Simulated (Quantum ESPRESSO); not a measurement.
Field gradients of MgAlGaH$_{8}$ from the PAW reconstruction of the field gradient on a scalar-relativistic PBE ground state (a modified build of Quantum ESPRESSO, JTH datasets). The input of pw.x:

```
&CONTROL
  calculation = 'scf'
  prefix = 'x'
  pseudo_dir = './pseudo'
  outdir = './out'
  tprnfor = .true.
/
&SYSTEM
  ibrav = 0
  nat = 11
  ntyp = 4
  ecutwfc = 60
  ecutrho = 240
  occupations = 'fixed'
  nbnd = 21
/
&ELECTRONS
  conv_thr = 1e-11
/
ATOMIC_SPECIES
Mg 24.305 Mg.GGA_PBE-JTH.UPF
Ga 69.723 Ga.GGA_PBE-JTH.UPF
Al 26.982 Al.GGA_PBE-JTH.UPF
H 1.008 H.GGA_PBE-JTH.UPF
CELL_PARAMETERS angstrom
    5.271040451150     0.000000000000     0.000000000000
   -2.635520225575     4.564854935072     0.000000000000
    0.000000000000     0.000000000000     6.143742064000
ATOMIC_POSITIONS crystal
Mg     0.000000000000     0.000000000000     0.001665690200
Ga     0.333333333333     0.666666666667     0.710897546100
Al     0.666666666667     0.333333333333     0.289791596000
H      0.831184253300     0.168815746700     0.184480550000
H      0.170511975700     0.829488024300     0.812895586800
H      0.831184253300     0.662368506600     0.184480550000
H      0.170511975700     0.341023951400     0.812895586800
H      0.337631493400     0.168815746700     0.184480550000
H      0.658976048600     0.829488024300     0.812895586800
H      0.333333333333     0.666666666667     0.455921480700
H      0.666666666667     0.333333333333     0.549595276700
K_POINTS automatic
5 5 4 0 0 0
```
The cell was made here from a computed Materials Project entry: one of 2 Al replaced by Ga, cell and atoms relaxed (PBE without dispersion, pw.x of Quantum ESPRESSO, symmetry kept). The parent is Mg(AlH4)2 in P-3m1; whether this form has been observed was not checked. The swapped cell is a model, not a known phase. Stability against distortions was not tested.

Vzz is the sum of three terms, each taken along its main axis: the smooth valence density, the ions (nucleus and frozen core) with the augmentation charges of all other spheres, and the all-electron minus smooth density in the atom's own sphere. The split hangs on the datasets.  Cores are frozen. Against all-electron runs on small test molecules, this scheme's |Vzz| missed by −8 % on Ga, −7 % on Al, −3 to +1 % on H.

```json
[
 {"site": "Ga (atom 2)", "smooth valence density": "-0.025", "ions and other spheres": "0.011", "own sphere": "[?]", "Vzz (a.u.)": "[?]"},
 {"site": "Al (atom 3)", "smooth valence density": "-0.054", "ions and other spheres": "0.022", "own sphere": "[?]", "Vzz (a.u.)": "[?]"},
 {"site": "H1 (atoms 4, 6, 8)", "smooth valence density": "-0.216", "ions and other spheres": "0.356", "own sphere": "[?]", "Vzz (a.u.)": "[?]"},
 {"site": "H2 (atoms 5, 7, 9)", "smooth valence density": "-0.344", "ions and other spheres": "0.483", "own sphere": "[?]", "Vzz (a.u.)": "[?]"},
 {"site": "H3 (atom 10)", "smooth valence density": "-0.262", "ions and other spheres": "0.371", "own sphere": "[?]", "Vzz (a.u.)": "[?]"},
 {"site": "H4 (atom 11)", "smooth valence density": "-0.105", "ions and other spheres": "0.206", "own sphere": "[?]", "Vzz (a.u.)": "[?]"}
]
```

**Question.** Some entries are withheld; supply them.

**Answer.** 
- Ga (atom 2), own sphere: -0.746
- Ga (atom 2), Vzz (a.u.): -0.759
- Al (atom 3), own sphere: -0.285
- Al (atom 3), Vzz (a.u.): -0.316
- H1 (atoms 4, 6, 8), own sphere: 0.000
- H1 (atoms 4, 6, 8), Vzz (a.u.): 0.140
- H2 (atoms 5, 7, 9), own sphere: 0.000
- H2 (atoms 5, 7, 9), Vzz (a.u.): 0.138
- H3 (atom 10), own sphere: 0.000
- H3 (atom 10), Vzz (a.u.): 0.108
- H4 (atom 11), own sphere: 0.000
- H4 (atom 11), Vzz (a.u.): 0.100
